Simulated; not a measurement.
MgO:
```cif
data_MgO
_chemical_formula_sum 'Mg1 O1'
_space_group_name_H-M_alt 'P 1'
_space_group_IT_number 1
_cell_length_a 2.97113
_cell_length_b 2.97113
_cell_length_c 2.97113
_cell_angle_alpha 60.000
_cell_angle_beta 60.000
_cell_angle_gamma 60.000
loop_
_space_group_symop_operation_xyz
  'x, y, z'
loop_
_atom_site_label
_atom_site_type_symbol
_atom_site_fract_x
_atom_site_fract_y
_atom_site_fract_z
_atom_site_occupancy
Mg1 Mg 0.00000 0.00000 0.00000 1
O1 O 0.50000 0.50000 0.50000 1
```

This is the HSE06-relaxed structure.

Question: All from HSE06 (plane waves, PAW), unless another level is named. Give the Bader charges.

Answer: Mg +1.74, O -1.74 e.

Space group Fm-3m (rock salt). A cinnabar-type starting cell relaxed to rock salt with PBEsol and was then relaxed with HSE06 under that symmetry. The volume moved by -17 % from the cinnabar-type start, nearly all of it in the PBEsol step.

Potentials: the later of the program's two PAW sets.
